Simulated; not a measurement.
CaSi2:
```cif
data_CaSi2
_chemical_formula_sum 'Ca1 Si2'
_space_group_name_H-M_alt 'P-3m1'
_space_group_IT_number 164
_space_group_name_Hall '-P 3 2"'
_cell_length_a 3.89139
_cell_length_b 3.89139
_cell_length_c 4.93946
_cell_angle_alpha 90.000
_cell_angle_beta 90.000
_cell_angle_gamma 120.000
loop_
_atom_site_label
_atom_site_type_symbol
_atom_site_symmetry_multiplicity
_atom_site_Wyckoff_symbol
_atom_site_fract_x
_atom_site_fract_y
_atom_site_fract_z
_atom_site_occupancy
Ca1 Ca 1 a 0.00000 0.00000 0.00000 1
Si1 Si 2 d 0.33333 0.66667 0.41334 1
```

Relaxed at zero pressure with PBE (plane waves, PAW).

**Question.** The volume is lowered by 9 % and shape and atoms relax at that volume. What pressure results, and how do the axes share the change?

**Answer.** 6.1 GPa; a -1.5 %, b -1.5 %, c -6.1 %; the energy rises by 36 meV/atom.

**Question.** Give the new structure.

**Answer.** 
Space group P-3m1 (No. 164); a = 3.832 Å, b = 3.832 Å, c = 4.637 Å, α = 90.00°, β = 90.00°, γ = 120.00°

```tsv
atom	site	symmetry	x	y	z
Ca	1a	-3m.	0.0000	0.0000	0.0000
Si	2d	3m.	0.3333	0.6667	0.4137
```

The phase is kept; no other phase was compared at this pressure.

The workflow started from an entry of the Crystallography Open Database (COD). Its standing as an ambient phase is unchecked. Symmetry was held in the PBE relaxation; whether a distortion lowers the energy is not shown.

Potentials: the later of the program's two PAW sets.
